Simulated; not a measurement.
With r²SCAN in a plane-wave PAW code, MoPd in the rock salt structure (Fm-3m) relaxes to a = 5.184 Å. Pd has 6 nearest neighbours from 2.59 Å (octahedral); Mo has 6 nearest neighbours from 2.59 Å (octahedral). Its formation energy from the elements is 1.17 eV/atom, with no fitted shifts.

Electronic character: metallic (no gap). Gap from r²SCAN with spin–orbit coupling: none (metallic).

An equation-of-state fit gives a bulk modulus of 184 GPa. The relaxed-ion elastic constants in GPa are C11 = 278, C12 = 137, C44 = -6.4. Bader charges are Pd -0.94, Mo +0.94 e.

The start of the workflow was typed in or built on a structure type; neither database checked (COD, Materials Project) lists it. It is a hypothetical structure, not a known phase of MoPd. Symmetry was held in the r²SCAN relaxation. At this level the phase is mechanically unstable. No spin polarisation was allowed. The volume moved by 15 % from the start of the relaxation. Its formation energy is positive at this level, so the cell is unstable against separation into the elements. As this level gives no gap, shear constants depend on the k-mesh and smearing (Fermi–Dirac, 0.1 eV here). The references are fcc Pd and bcc Mo, computed at this level. Scalar-relativistic: spin–orbit coupling is off unless named, which matters more the heavier the elements.

Potentials: the earlier of the program's two PAW sets. The files were generated under PBE; for other functionals the program regenerates the frozen cores, and for LDA and PBEsol the local potential too.
